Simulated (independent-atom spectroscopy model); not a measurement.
Simulated ion backscattering from a thin film (Rutherford cross sections with L'Ecuyer screening, mean atomic weights, no energy loss or resonances); ideal resolution, and atoms about as light as the ion give no peak. Conditions: 0.3 MeV ¹H ions, scattering angle 120°.

Q: Which composition gives this spectrum?

```tsv
energy (keV)	relative intensity
285.0	16.3
287.3	21.4
294.6	100.0
```

In this model the signal per atom, relative to the largest, is 0.163 for the peak at 285.0, 0.214 for the peak at 287.3, 1.00 for the peak at 294.6.

A. ErGa₅Co
B. Er₂GaCo₂
C. ErGaCo
D. Er₈Ga₃Co

A: C. Assignments: 285.0 Co, 287.3 Ga, 294.6 Er. Intensity over signal per atom gives Co 16.3/0.163 ≈ 100, Ga 21.4/0.214 ≈ 100, Er 100.0/1.00 ≈ 100, in the ratio 1 : 1 : 1.
